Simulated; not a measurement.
Here is the system:

Co₂SiB₂:
Space group Cmmm (No. 65); a = 2.972 Å, b = 10.360 Å, c = 2.722 Å, α = 90.00°, β = 90.00°, γ = 90.00°

```csv
atom,site,symmetry,x,y,z
Si,2a,mmm,0.0000,0.0000,0.0000
Co,4j,m2m,0.5000,0.1357,0.5000
B,4i,m2m,0.0000,0.2059,0.0000
```
(The calculation used a cell of 5 atoms; values per cell refer to that cell.)

This is the r²SCAN-relaxed structure.

Q: All from plane-wave PAW r²SCAN, unless another level is named. Give the electronic character.

A: metallic (no gap).

Q: Give the formation energy from the elements (no fitted shifts).

A: -68 meV/atom.

Q: And the density of states at the Fermi level?

A: 0.41 states/eV per atom (mean over ±0.08 eV).

The start of the workflow was typed in or built on a structure type; neither database checked (COD, Materials Project) lists it. Its standing as an ambient phase is unchecked. The cell was relaxed with r²SCAN under the symmetry of its start; its stability against distortions is not shown here. The workflow began spin-polarised and lost its moments. The references are the lowest solids computed at this level, not always the standard phases.

Potentials: the earlier of the program's two PAW sets. The files were generated under PBE; for other functionals the program regenerates the frozen cores, and for LDA and PBEsol the local potential too.
